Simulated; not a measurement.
**HfB2: stiffness from a series of strains**

```yaml
crystal:
  lattice:
    - [3.14000, 0.00000, 0.00000]
    - [-1.57000, 2.71932, 0.00000]
    - [0.00000, 0.00000, 3.48000]
  atoms:
    - { symbol: Hf, position: [0.00000, 0.00000, 0.00000] }
    - { symbol: B, position: [0.33333, 0.66667, 0.50000] }
    - { symbol: B, position: [0.66667, 0.33333, 0.50000] }
```

Atom numbers follow the list: Hf1, B2, B3.

The geometry is COD entry 1510711, unchecked; take it as a test cell.

Spin–orbit coupling is left out, though it moves levels of the heavy atoms by tenths of an eV or more.

All numbers below come from DFT, PBEsol, all-electron LAPW, scalar-relativistic.

Numerical set-up: a Γ-centred 13×13×11 k mesh, Fermi–Dirac smearing of 0.05 eV, basis error target 0.5 meV/atom, no spin polarisation.

The strain is applied along the Cartesian axes of the cell as listed (the other components stay zero). Fractional coordinates are held (clamped ions).

σ is the change of stress from the unstrained cell, whose pressure is -4.31 GPa (positive in compression); in σ tension is positive, so slopes are stress–strain coefficients at that pressure. In a metal the k mesh adds noise.

Only quantities that a quadratic follows smoothly over the whole series are listed; rougher ones are left out.

| εzz | σzz (GPa) | σxx (GPa) |
| --- | --- | --- |
| -0.0300 | -14.25 | -3.97 |
| -0.0200 | -9.25 | -2.54 |
| -0.0100 | -4.53 | -1.21 |
| 0.0000 | 0.00 | 0.00 |
| 0.0200 | 8.30 | 2.15 |
| 0.0300 | 12.08 | 3.12 |

Task: Fit the series and read off the stiffness at zero strain.

Result: Least-squares fits y = p0 + p1 x + p2 x² to the rows give σzz (GPa): p1 = 439, p2 = -1200; σxx (GPa): p1 = 118, p2 = -480. So C33 = 439 GPa and C13 = 118 GPa, for these axes.

Task: One run, at εzz = 0.0100, is withheld. Predict its row.

Result: The fits give 4.26, 1.13; the run gave 4.27, 1.12.

Timing: 7 timed runs behind this (inputs of 3 atoms) took 33 to 39 s of wall time each (median 35 s), on one thread of Intel Xeon Platinum 8488C (Sapphire Rapids). Launch command: `dft run input.yaml --threads 1 --pin off --max-ram 6144MiB --backend cpu --events-out ev --progress --plain --runs-dir out`. The hosts were shared, and the program was a development build.
